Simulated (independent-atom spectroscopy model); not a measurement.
Ion backscattering of K₂NaMnF₆

Material: K₂NaMnF₆, density 2.973 g/cm³ (from a DFT-relaxed cell). Calculated for a thin film: kinematic factor at the mean atomic weight, Rutherford cross section in the laboratory frame with L'Ecuyer screening, area = atoms × cross section. Energy loss, isotope splitting and nuclear resonances are left out, resolution is ideal, and atoms about as light as the ion give no peak.

Input settings:

```yaml
task: "rbs"
elements: ["K", "Na", "Mn", "F"]
counts: [2, 1, 1, 6]
density: 2.973   # g/cm^3
ion: "He"
ion_energy: 2.3   # MeV
scattering_angle: 120   # deg
```

Conditions: 2.3 MeV ⁴He ions, scattering angle 120°.

```csv
energy (keV),assignment,relative intensity,kinematic factor,cross section (b/sr)
1209,F,64.8,0.5258,0.134
1356,Na,16.4,0.5896,0.203
1690,K,100.0,0.7347,0.620
1848,Mn,87.0,0.8033,1.08
```

Q: How do the shares of the listed intensity compare with the atomic fractions?

A: K: 37.3 % of the intensity, 20.0 % of the atoms; Mn: 32.4 % of the intensity, 10.0 % of the atoms; F: 24.2 % of the intensity, 60.0 % of the atoms; Na: 6.1 % of the intensity, 10.0 % of the atoms. The Rutherford cross section grows roughly as Z².
